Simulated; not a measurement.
# SnAs: two-dimensional strain map

All numbers below come from an electronic-structure code, DFT r2SCAN, scalar-relativistic, plane waves, PAW. Settings: plane waves to 500 eV, k-mesh 14×14×14 (Γ-centred), Gaussian smearing 0.15 eV. No spin polarisation. Energies are free energies at this smearing, counted from the undisturbed cell; pressure is positive in compression.

The starting cell (as given, not relaxed at this level; it stands at 2.8 GPa, and it needn't be the usual structure):

```
Sn As
1.0
     0.00000    2.84050    2.84050
     2.84050    0.00000    2.84050
     2.84050    2.84050    0.00000
Sn As
1 1
Direct
  0.00000 0.00000 0.00000
  0.50000 0.50000 0.50000
```

The cell is strained by p along both x and y and by q along z, fractional coordinates fixed. Points are written (p, q).

Energy above the undisturbed cell in meV/atom (a dash: not computed):

```csv
p \ q,-0.050,0.000,0.050
-0.050,220.7,133.7,116.8
0.000,?,0.0,7.8
0.050,62.9,?,–
```

**Question.** Fill in the withheld energies.

**Answer.** (0.000, -0.050): 61.2; (0.050, 0.000): 25.9.

Time and hardware: 8 of the runs behind this (r2SCAN single point; inputs of 2 atoms) took 4.7 to 13 s of wall time each (median 12 s), on one thread of Arm Neoverse V1 (where recorded). Some hosts were shared, so the times are rough. The program was a development build.
